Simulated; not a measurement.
Input and command of a plane-wave DFT calculation:

```yaml
crystal:
  lattice:
    - [3.6542083364, 0.0, 0.0]
    - [-1.8271041682, 3.16463725, 0.0]
    - [0.0, 0.0, 33.2879537358]
  atoms:
    - { symbol: S, position: [0.3333333333, 0.6666666667, 0.2253067299] }
    - { symbol: Zr, position: [0.6666666667, 0.3333333333, 0.2701224707] }
    - { symbol: S, position: [0.0, 0.0, 0.3149382115] }
    - { symbol: Zr, position: [0.3333333333, 0.6666666667, 0.3597539523] }
    - { symbol: S, position: [0.6666666667, 0.3333333333, 0.4045696931] }
    - { symbol: Zr, position: [0.0, 0.0, 0.4493854339] }
    - { symbol: S, position: [0.5, 0.5, 0.5160762259] }
    - { symbol: Zr, position: [0.8333333333, 0.1666666667, 0.559667081] }
    - { symbol: S, position: [0.1666666667, 0.8333333333, 0.6032579361] }
    - { symbol: S, position: [0.5, 0.5, 0.6875115599] }
    - { symbol: Zr, position: [0.8333333333, 0.1666666667, 0.731102415] }
    - { symbol: S, position: [0.1666666667, 0.8333333333, 0.7746932701] }
basis:
  ecutwfc: 420
kpoints:
  mp_grid: { grid: [12, 12, 1] }
hamiltonian:
  xc: pbe
  dispersion: d3bj
scf:
  occupations: { method: gaussian, width: 0.1 }
output:
  forces: true
  eigenvalues: true
  populations: true
  write_density: true
  write_potential: true
  elf: true
  volumetric_format: npy
relax:
  adjacent_minimum: "off"
  f_tol: 0.03
  max_steps: 70
efield:
  axis: 3
  dipole_correction: true
  ramp_width: 0.04
```

```bash
dft run input.yaml --threads 4 --pin off --max-ram 10240MiB --backend cpu --events-out ev --progress --plain --runs-dir out
```

Processor: Arm Neoverse V1, 4 threads, on a host shared with other jobs.

Question: How long does it run, and how much memory does it take?

Answer: About 8.9 min on 4 threads of Arm Neoverse V1, on a shared host, peak memory 1.4 GiB. It solves 63 bands at 43 k points (the mesh reduced by symmetry) with about 7407 plane waves, in 97 SCF iterations over 12 ionic steps.
